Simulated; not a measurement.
A run. Input:

Input:
```yaml
crystal:
  lattice:
    - [0.0, 3.0396688341, 3.0396688341]
    - [3.0396688341, 0.0, 3.0396688341]
    - [3.0396688341, 3.0396688341, 0.0]
  atoms:
    - { symbol: I, position: [0.75, 0.75, 0.75] }
    - { symbol: Cu, position: [0.0, 0.0, 0.0] }
kpoints:
  mp_grid: { grid: [8, 8, 8] }
  band_path:
    path:
      - [[0.0, 0.0, 0.0], [0.5, 0.0, 0.5], [0.625, 0.25, 0.625]]  # Γ-X-U
      - [[0.375, 0.375, 0.75], [0.0, 0.0, 0.0], [0.5, 0.5, 0.5], [0.5, 0.25, 0.75], [0.5, 0.0, 0.5]]  # K-Γ-L-W-X
      - [VBM, CBM]
    npoints: 18
basis: { xc_grid: 2 }
hamiltonian:
  xc: pbe
  pseudopotentials: { kind: paw }
scf:
  n_extra_bands: 8
  convergence: { dr2_threshold: 0.0000000001 }
  occupations: { method: fixed }
checkpoint: { write: static.run }
output:
  forces: true
  stress: true
  eigenvalues: true
  cutoff_correction: 700 eV
  dos:
    e_range: [-15.0, 12.0]
    de: 0.05
    nscf_kmesh: { grid: [12, 12, 12] }
    projected: { site_lists: { cell: [Cu, I] } }
```

Output (shortened):

```
Pseudopotential: I, paw, valence charge 17
Pseudopotential: Cu, paw, valence charge 19
Functional definition: PBE
Crystal: 2 atoms, lattice volume = 56.171 Å³
Basis set: ecut = 420 eV, 1067 PW (Γ), exchange–correlation on 60×60×60 points (8 copies of the dense FFT grid, shifted against one another)
Bands: 26, of which v1, the nominal top of the filled ones, is band 18 counted from 1 (17 counted from 0)
Symmetry: 24 space group operations
Space group: F-43m (ITA 216), of the structure as read, at distance tolerance 3.8e-5 Å
k-points: 29 of 512 (time reversal used)
SCF iter   1: F=—  HF=-14138.366502 eV  |F-HF|=—  |Δ(HF+E_count)|=         —  Δρ=1.27e-3  dr2=7.58e-4  ethr=1.77e-3  ⟨swp⟩=4.9  Hψ=2922  notcnv=0  defer=170
preconditioner: auto → none
SCF iter   2: F=—  HF=-14138.366634 eV  |F-HF|=—  |Δ(HF+E_count)|=   1.32e-4  Δρ=2.21e-3  dr2=1.70e-3  ethr=2.10e-6  ⟨swp⟩=3.0  Hψ=1699  notcnv=0  defer=171
SCF iter   3: F=—  HF=-14138.366262 eV  |F-HF|=—  |Δ(HF+E_count)|=   3.72e-4  Δρ=2.10e-4  dr2=1.97e-5  ethr=2.10e-6  ⟨swp⟩=2.1  Hψ=1126  notcnv=0  defer=169
SCF iter   4: F=—  HF=-14138.366303 eV  |F-HF|=—  |Δ(HF+E_count)|=   4.01e-5  Δρ=6.52e-5  dr2=1.44e-6  ethr=5.46e-8  ⟨swp⟩=2.0  Hψ=969  notcnv=0  defer=169
SCF iter   5: F=—  HF=-14138.366307 eV  |F-HF|=—  |Δ(HF+E_count)|=   4.85e-6  Δρ=2.05e-5  dr2=2.23e-7  ethr=3.99e-9  ⟨swp⟩=2.0  Hψ=923  notcnv=0  defer=160
SCF iter   6: F=—  HF=-14138.366308 eV  |F-HF|=—  |Δ(HF+E_count)|=   4.98e-7  Δρ=4.94e-6  dr2=8.64e-9  ethr=6.18e-10  ⟨swp⟩=2.0  Hψ=923  notcnv=0  defer=162
SCF iter   7: F=—  HF=-14138.366308 eV  |F-HF|=—  |Δ(HF+E_count)|=   1.20e-8  Δρ=1.56e-6  dr2=7.91e-10  ethr=2.40e-11  ⟨swp⟩=2.0  Hψ=896  notcnv=0  defer=161
SCF iter   8: F=-14138.366308 eV  HF=-14138.366308 eV  |F-HF|=3.46e-11  |Δ(HF+E_count)|=  5.53e-10  Δρ=3.52e-7  dr2=4.01e-11  ethr=1.00e-12  ⟨swp⟩=11.6  Hψ=4787  notcnv=0
SCF 1 converged in 8 iterations: F = -14138.366308 eV  dr2 = 4.01e-11
NSCF: frozen V_eff on 16 k-points
NSCF: frozen V_eff on 14 k-points
NSCF: frozen V_eff on 2 k-points
NSCF: frozen V_eff on 2 k-points
NSCF: frozen V_eff on 2 k-points
NSCF: frozen V_eff on 2 k-points
NSCF: frozen V_eff on 2 k-points
NSCF: frozen V_eff on 129 k-points
NSCF: frozen V_eff on 72 k-points
SCF converged after 8 iterations
Free energy (F): -14138.366308 eV
Harris-Foulkes:  -14138.366308 eV  (|F-HF|=3.46e-11)
Internal energy: -14138.366308 eV  (E = F + TS)
E sigma→0 (E₀):  -14138.366308 eV
Estimated correction to a cutoff of 700 eV: -0.005031 eV
Fermi energy:    8.039374 eV
--- Per-component energies (eV) ---
  E_band       = -870.685181
  E_kinetic    = 489.304037
  E_local      = -7641.737707  (includes V_loc(G=0)·N_el)
  E_nonlocal   = 313.765238
  E_hartree    = 3550.904131
  E_xc         = -215.155617
  E_vxc        = -240.929891  (∫ρ·V_xc dr)
  E_paw        = -6492.479053  (= ΣΔE_a)
  E_vpaw       = -892.894779  (= ΣTr[D̂ρ^β])
  E_aug_tail   = 0.000264  (compensation charges beyond the density's cutoff)
  E_ewald      = -4142.967601
  E_smearing   =  0.000000  (= −TS)
  E_closure    =  0.000000  (closes the sum)
  Σ components = -14138.366308   (vs F -14138.366308, Δ=0.00e0)
  [band-id]    e_kinetic+e_local+e_nonlocal+2·e_hartree+e_vxc+e_vpaw+e_augmentation_tail = -870.684575   (vs E_band -870.685181, Δ=6.06e-4)
--- Forces (eV/Å), atoms counted from 1 ---
  atom   1  I      0.00000000     0.00000000     0.00000000
  atom   2  Cu     0.00000000     0.00000000     0.00000000
  max |Σ_I F_I| component: 1.33e-17 eV/Å
--- Stress (GPa, compression-positive) ---
       -0.006774       0.000000       0.000000
        0.000000      -0.006774       0.000000
        0.000000       0.000000      -0.006774
  P = ⅓ Tr σ = -0.0068 GPa (-0.068 kbar)
--- Band table (eV; the first three rows and the last of 29) ---
  k-point 0: bands = ["-103.4106", "-60.8248", "-60.8248", "-60.8248", "-37.6867", "-37.6867", "-37.6867", "-37.6822", "-37.6822", "-5.9483", "4.4236", "4.4236", "4.4236", "6.2235", "6.2235", "8.0394", "8.0394", "8.0394", "9.1399", "12.9237", "12.9237", …
  k-point 1: bands = ["-103.4106", "-60.8248", "-60.8248", "-60.8248", "-37.6867", "-37.6867", "-37.6867", "-37.6822", "-37.6822", "-5.8772", "4.1261", "4.4287", "4.4287", "6.2174", "6.2174", "7.4294", "7.9260", "7.9260", "9.8305", "12.8247", "13.1393", …
  k-point 2: bands = ["-103.4107", "-60.8248", "-60.8248", "-60.8248", "-37.6867", "-37.6866", "-37.6866", "-37.6821", "-37.6821", "-5.6953", "3.4261", "4.4381", "4.4381", "6.2147", "6.2147", "6.7904", "7.6758", "7.6758", "10.2797", "13.4742", "13.4742", …
  k-point 28: bands = ["-103.4107", "-60.8249", "-60.8248", "-60.8248", "-37.6867", "-37.6866", "-37.6862", "-37.6822", "-37.6820", "-5.2208", "2.9558", "3.5426", "4.2157", "6.1620", "6.1775", "6.3053", "6.4704", "6.8080", "12.4946", "12.6937", "14.0425", …
```

Cost: around 26 core-seconds (rough) on shared cores.

Symmetry was held in the PBE relaxation. The run is not spin-polarised. Scalar-relativistic: spin–orbit coupling is off unless named, which matters more the heavier the elements.

Potentials: the later of the program's two PAW sets.

The program is a plane-wave DFT code.
